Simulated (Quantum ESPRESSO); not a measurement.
Field gradients of SiO2 from the PAW reconstruction of the field gradient on a scalar-relativistic PBE ground state (a modified build of Quantum ESPRESSO, JTH datasets). The input of pw.x:

```
&CONTROL
  calculation = 'scf'
  prefix = 'x'
  pseudo_dir = './pseudo'
  outdir = './out'
  tprnfor = .true.
/
&SYSTEM
  ibrav = 0
  nat = 12
  ntyp = 2
  ecutwfc = 45
  ecutrho = 180
  occupations = 'fixed'
  nbnd = 36
/
&ELECTRONS
  conv_thr = 1e-11
/
ATOMIC_SPECIES
Si 28.085 Si.GGA_PBE-JTH.UPF
O 15.999 O.GGA_PBE-JTH.UPF
CELL_PARAMETERS angstrom
    0.000000000000     4.716255000000     7.362775000000
    2.359580000000     0.000000000000     7.362775000000
    2.359580000000     4.716255000000     0.000000000000
ATOMIC_POSITIONS crystal
Si     0.563230000000     0.563230000000     0.936770000000
Si     0.936770000000     0.936770000000     0.563230000000
Si     0.686770000000     0.686770000000     0.313230000000
Si     0.313230000000     0.313230000000     0.686770000000
O      0.625000000000     0.125000000000     0.625000000000
O      0.125000000000     0.625000000000     0.625000000000
O      0.625000000000     0.625000000000     0.125000000000
O      0.625000000000     0.625000000000     0.625000000000
O      0.186560000000     0.813440000000     0.186560000000
O      0.813440000000     0.186560000000     0.813440000000
O      0.063440000000     0.436560000000     0.063440000000
O      0.436560000000     0.063440000000     0.436560000000
K_POINTS automatic
6 6 6 0 0 0
```
The cell comes from the Materials Project (a computed structure). It is SiO2 in Fddd; whether this form has been observed was not checked. Stability against distortions was not tested. Forces on the atoms reach 0.21 eV/Å at this level.

Vzz is the sum of three terms, each taken along its main axis: the smooth valence density, the ions (nucleus and frozen core) with the augmentation charges of all other spheres, and the all-electron minus smooth density in the atom's own sphere. The split hangs on the datasets.  Cores are frozen. Against all-electron runs on small test molecules, this scheme's |Vzz| missed by −6 % on Si, −2 to +6 % on O.

| site | smooth valence density | ions and other spheres | own sphere | Vzz (a.u.) |
|---|---|---|---|---|
| Si (atoms 1, 2, 3, 4) | 0.043 | -0.034 | (withheld) | (withheld) |
| O1 (atoms 5, 6, 7, 8) | -0.477 | 0.750 | (withheld) | (withheld) |
| O2 (atoms 9, 10, 11, 12) | -0.350 | 0.579 | (withheld) | (withheld) |

Q: Complete the blanks.

A: 
- Si (atoms 1, 2, 3, 4), own sphere: 0.072
- Si (atoms 1, 2, 3, 4), Vzz (a.u.): 0.082
- O1 (atoms 5, 6, 7, 8), own sphere: 0.748
- O1 (atoms 5, 6, 7, 8), Vzz (a.u.): 1.020
- O2 (atoms 9, 10, 11, 12), own sphere: 0.659
- O2 (atoms 9, 10, 11, 12), Vzz (a.u.): 0.888
